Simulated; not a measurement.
Starting cell, ZnSnO3 (space group R-3):

```xyz
10
Lattice="2.6280 1.5173 4.6116 -2.6280 1.5173 4.6116 0.0000 -3.0346 4.6116" Properties=species:S:1:pos:R:3 pbc="T T T"
Zn     0.0000     0.0000     5.0430
Zn     0.0000     0.0000     8.7919
Sn     0.0000     0.0000     2.0529
Sn     0.0000     0.0000    11.7819
O     -1.0445    -1.5396     5.7759
O      1.0445     1.5396     8.0590
O      1.8556    -0.1348     5.7759
O     -1.8556     0.1348     8.0590
O     -0.8111     1.6744     5.7759
O      0.8111    -1.6744     8.0590
```

The atoms are displaced by Q × the pattern below (from a DFPT mode at Γ, largest move 1; Q in Å), at fixed cell. It is one choice among 2 degenerate patterns.

| atom | x | y | z |
|---|---|---|---|
| Zn1 | -0.053 | 0.073 | 0.000 |
| Zn2 | 0.053 | -0.073 | 0.000 |
| Sn3 | 0.023 | 0.050 | 0.000 |
| Sn4 | -0.023 | -0.050 | 0.000 |
| O5 | 0.160 | -0.337 | 0.120 |
| O6 | -0.160 | 0.337 | -0.120 |
| O7 | 0.186 | -0.949 | 0.255 |
| O8 | -0.186 | 0.949 | -0.255 |
| O9 | -0.357 | -0.665 | -0.375 |
| O10 | 0.357 | 0.665 | 0.375 |

Computed with LDA (plane waves to 420 eV, PAW, scalar-relativistic). k mesh 8×8×8 (Γ-centred), Fermi-Dirac smearing 0.05 eV. The energy includes the smearing's −TS. This structure of ZnSnO3 comes from the Materials Project and wasn't matched to a measured cell, so whether it has been observed is unchecked. ZnSnO3 was relaxed with its symmetry unable to fall. ΔE is measured from the undisplaced structure.

```csv
Q (Å),ΔE (meV/cell)
-0.180,671
-0.120,296
-0.060,73
0.000,0
0.060,73
0.120,294
0.180,667
```

Task: Which DFPT wavenumber at Γ belongs to this mode?
A. 302 cm⁻¹
B. 424 cm⁻¹
C. 121 cm⁻¹
D. 584 cm⁻¹

Result: B, 424 cm⁻¹. The curvature of the scan gives 424 cm⁻¹

(For displaced atoms, the force is minus the slope of the energy, and its curvature is a force constant, which sets phonon frequencies.)
